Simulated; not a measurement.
SiBi₂O₅:
```
CELL_PARAMETERS angstrom
      7.57541    -2.74110     0.00000
      7.57541     2.74110     0.00000
      0.00000     0.00000     5.30615
ATOMIC_POSITIONS crystal
  Si 0.68080 0.31920 0.75000
  Si 0.31920 0.68080 0.25000
  Bi 0.61813 0.05158 0.25000
  Bi 0.38187 0.94842 0.75000
  Bi 0.94842 0.38187 0.25000
  Bi 0.05158 0.61813 0.75000
  O  0.24956 0.24956 0.00000
  O  0.75044 0.75044 0.50000
  O  0.75044 0.75044 0.00000
  O  0.24956 0.24956 0.50000
  O  0.73528 0.08094 0.75000
  O  0.26472 0.91906 0.25000
  O  0.91906 0.26472 0.75000
  O  0.08094 0.73528 0.25000
  O  0.50000 0.50000 0.00000
  O  0.50000 0.50000 0.50000
```

Relaxed with r²SCAN.

Question: Give charges and volumes of the independent atoms from Bader basins, r²SCAN (plane waves, PAW).

Answer: 

```tsv
atom	Bader charge (e)	Bader volume (Å³)
Si1	+3.32	2.8
Bi3	+2.00	18.2
O7	-1.23	11.9
O11	-1.57	16.1
O15	-1.71	15.0
```

Space group Cmcm. The start of the workflow was typed in or built on a structure type; neither database checked (COD, Materials Project) lists it. Its standing as an ambient phase is unchecked. Symmetry was held in the r²SCAN relaxation; whether a distortion lowers the energy is not shown. Scalar-relativistic: spin–orbit coupling is off unless named, which matters more the heavier the elements.

Potentials: the earlier of the program's two PAW sets. The files were generated under PBE; for other functionals the program regenerates the frozen cores, and for LDA and PBEsol the local potential too.
